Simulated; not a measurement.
### Question
BeI₂ in space group Ibam (No. 72; Be on 4a, I on 8j) is relaxed with plane-wave PAW PBE. What lattice parameters of the conventional cell result?

### Answer
a = 7.014 Å, b = 12.655 Å, c = 6.128 Å.

### Question
Give the free coordinates with the occupied sites.

### Answer
In one choice of origin and axes:

```json
[
 {"atom": "Be", "site": "4a", "symmetry": "222", "x": "0.0000", "y": "0.0000", "z": "0.2500"},
 {"atom": "I", "site": "8j", "symmetry": "..m", "x": "0.1899", "y": "0.1051", "z": "0.0000"}
]
```

### Question
Is it a metal or does it have a gap at this level?

### Answer
A gap of 4.20 eV, indirect.

The first step of the workflow began from a Materials Project structure, measured or hypothetical; the Crystallography Open Database files this formula in space group No. 72, but the cells were not matched. Its standing as an ambient phase is unchecked. Symmetry was held in the PBE relaxation; its stability against distortions is not shown here. The volume lies over 15 % above that of the usual cell of this phase: another minimum, or an error of the functional. A crystal of weakly bound chains computed without a dispersion correction: the cell and the soft elastic constants depend strongly on that. Scalar-relativistic: spin–orbit coupling is off unless named, which matters more the heavier the elements.

Potentials: the later of the program's two PAW sets.
